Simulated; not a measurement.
Run, YbAg₃

Input file of the program:

```yaml
crystal:
  lattice:
    - [4.36103354, 0.0, 0.0]
    - [0.0, 8.72206708, 0.0]
    - [0.0, 0.0, 4.36103354]
  atoms:
    - { symbol: Yb, position: [0.0, 0.0, 0.0] }
    - { symbol: Yb, position: [0.0, 0.5, 0.0] }
    - { symbol: Ag, position: [0.0, 0.25, 0.5] }
    - { symbol: Ag, position: [0.0, 0.75, 0.5] }
    - { symbol: Ag, position: [0.5, 0.0, 0.5] }
    - { symbol: Ag, position: [0.5, 0.5, 0.5] }
    - { symbol: Ag, position: [0.5, 0.25, 0.0] }
    - { symbol: Ag, position: [0.5, 0.75, 0.0] }
kpoints:
  mp_grid: { grid: [4, 2, 4], shift: [0.5, 0.0, 0.5] }
  band_path:
    path:
      - [0.0, 0.0, 0.0]
      - [0.0, 1.0, 0.0]
      - [0.5, 1.0, 0.0]
      - [0.0, 0.0, 0.0]
      - [0.5, 1.0, 0.5]
      - [0.0, 1.0, 0.0]
    npoints: 10
magnetization:
  spin_polarized: true
scf:
  occupations: { method: fermi_dirac }
  lower_state_search: "off"
  max_iter: 200
hamiltonian:
  pseudopotentials: { kind: paw }
  xc: pbe
basis:
  ecutwfc: 420
  fft_grid_basis: typed
output:
  forces: true
  stress: true
  eigenvalues: true
  bader: true
  populations: true
  elf: true
  write_potential: true
  volumetric_format: npy
  dos:
    e_range: [-12, 8]
    de: 0.05
    projected: { site_lists: { Ag: [Ag], Yb: [Yb] } }
checkpoint:
  read: saved_state
```

The saved state is an earlier solution for the same cell, perhaps on another mesh. The state carries no moments; the state need not be the lowest.

Parts of the output:

```
Yb: projections on atomic orbitals take those of the free atom [Kr 4d10] 4f14 5s2 5p6 5d0 6s2, of charge +0.00 (hamiltonian.pseudopotentials.projection_atoms); the dataset's partial waves leave at most 1.5e-4 of an orbital's norm unspanned inside its sphere
Pseudopotentials: kind: paw
Pseudopotential: Yb, paw, valence charge 24, recommended cutoff 420 eV (normal), Yb.paw
Pseudopotential: Ag, paw, valence charge 19, recommended cutoff 420 eV (normal), Ag.paw
Functional definition: PBE
  exchange = pbe_x(kappa = kappa, mu = beta*pi^2/3)
  correlation = pbe_c(beta = beta)
Crystal: 8 atoms, lattice volume = 165.882 Å³
Basis set: ecut = 420 eV, 3269 PW (Γ), exchange–correlation on 60×120×60 points (8 copies of the dense FFT grid, shifted against one another)
Bands: 98, of which v1, the nominal top of the filled ones, is band 81 counted from 1 (80 counted from 0)
Symmetry: 32 space group operations
Space group: Pm-3m (ITA 221), of the structure as read, at distance tolerance 5.5e-5 Å
k-points: 6 of 32
Initial density: read from a saved state, or passed on in memory by an earlier SCF of this step, an earlier step, the calling program or the single point that the run made first
Functional: x = pbe(κ = 0.804, μ = 0.2195), c = pbe(β = 0.0667)
Magnetization: 0.0000 μB (81.0000 up, 81.0000 down)
Absolute magnetization: 0.0000 μB (∫|ρ↑−ρ↓|)
Spin contamination: 0.0000 ħ² per cell (⟨S²⟩ above its minimum at these occupations)
Per-site moments (μB) at R_I (Å): [(0.0, 1.2720), (0.0, 1.2720), (0.0, 1.2720), (0.0, 1.2720), (0.0, 1.2720), (0.0, 1.2720), (0.0, 1.2720), (0.0, 1.2720)]
Free energy (F): -73134.5585 eV
Harris-Foulkes:  -73134.5585 eV  (|F-HF|=1.22e-8)
Internal energy: -73134.2801 eV  (E = F + TS)
E sigma→0 (E₀):  -73134.4193 eV
Entropy (-TS):   -0.2784 eV (-34.800 meV/atom)
Fermi energy:    15.5207 eV
--- Per-component energies (eV) ---
  E_band       = -1426.9621
  E_kinetic    = 3878.3005
  E_local      = -25287.6800  (includes V_loc(G=0)·N_el)
  E_nonlocal   = 1567.7333
  E_hartree    = 11231.0225
  E_xc         = -1439.5289
  E_vxc        = -1820.7862  (∫ρ·V_xc dr)
  E_paw        = -38113.2788  (= ΣΔE_a)
  E_vpaw       = -2226.5818  (= ΣTr[D̂ρ^β])
  E_aug_tail   = 0.0018  (compensation charges beyond the density's cutoff)
  E_ewald      = -24970.8505
  E_smearing   = -0.2784  (= −TS)
--- Stress (GPa, compression-positive) ---
        0.2410       0.0000       0.0000
        0.0000       4.5141       0.0000
        0.0000       0.0000       0.2410
  P = ⅓ Tr σ = 1.6654 GPa (16.654 kbar)
--- Löwdin populations: 8 sites ---
  site symbol       q [e]    m [muB]
     0     Yb     24.6624     0.0000
     1     Yb     24.6624     0.0000
     2     Ag     18.6610     0.0000
     3     Ag     18.6610     0.0000
     4     Ag     18.6888     0.0000
     5     Ag     18.6888     0.0000
     6     Ag     18.6610     0.0000
     7     Ag     18.6610     0.0000
  spilling = 0.0040 (of n_electrons = 162.0000)
--- Bader charges: 8 sites ---
  site symbol  charge [e]  shift [e]    m [muB]
     0     Yb      1.3532     0.0000     0.0000
     1     Yb      1.3532     0.0000     0.0000
     2     Ag     -0.4485     0.0000     0.0000
     3     Ag     -0.4485     0.0000     0.0000
     4     Ag     -0.4562     0.0000     0.0000
     5     Ag     -0.4562     0.0000     0.0000
     6     Ag     -0.4485     0.0000     0.0000
     7     Ag     -0.4485     0.0000     0.0000
```

Origin: a known structure type with other elements, at an estimated volume, so it need not be a known compound. Caveats: the input typed no starting moments; the k mesh is coarse if the cell is a metal; f levels without a U or exact exchange are poorly placed.

The run behind this (8 atoms in its input) took 81 s of wall time on one thread (processor not recorded). The program was a development build.
